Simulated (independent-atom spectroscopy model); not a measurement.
## X-ray reflectivity of CuO / Si

Calculated: specular X-ray reflectivity by Parratt recursion with Névot-Croce roughness and Henke factors; no beam divergence or background; θ is the grazing angle of incidence, not 2θ. Photon energy 8047.8 eV; layers from the top.

| layer | density (g/cm³) | thickness (nm) | roughness of its top (nm) |
| --- | --- | --- | --- |
| CuO | 6.23 | 2.81 | 0.41 |
| Si | 2.33 | substrate | 0.54 |

```
θ (°)  log₁₀ R
  0.1    -0.01
 0.15    -0.01
  0.2    -0.03
 0.25    -0.51
  0.3    -0.84
 0.35    -1.06
  0.4    -1.25
 0.45    -1.40
  0.5    -1.55
 0.55    -1.68
  0.6    -1.82
 0.65    -1.94
  0.7    -2.07
 0.75    -2.19
  0.8    -2.32
 0.85    -2.44
  0.9    -2.57
 0.95    -2.70
    1    -2.84
 1.05    -2.98
  1.1    -3.12
 1.15    -3.28
  1.2    -3.43
 1.25    -3.60
  1.3    -3.77
 1.35    -3.95
  1.4    -4.14
 1.45    -4.32
  1.5    -4.49
 1.55    -4.62
  1.6    -4.72
 1.65    -4.77
  1.7    -4.79
 1.75    -4.78
  1.8    -4.77
 1.85    -4.77
  1.9    -4.77
 1.95    -4.77
    2    -4.79
 2.05    -4.82
  2.1    -4.85
 2.15    -4.90
  2.2    -4.95
 2.25    -5.00
  2.3    -5.07
 2.35    -5.14
  2.4    -5.22
 2.45    -5.30
  2.5    -5.39
 2.55    -5.48
  2.6    -5.58
 2.65    -5.69
  2.7    -5.79
 2.75    -5.90
  2.8    -6.01
 2.85    -6.12
  2.9    -6.23
 2.95    -6.34
    3    -6.44
 3.05    -6.53
```

The reflectivity stays below one half from 0.25° on. Away from its ends the grid shows no minima deeper than 0.02 in log₁₀ R, and log₁₀ R is -6.5 at 3.05°.
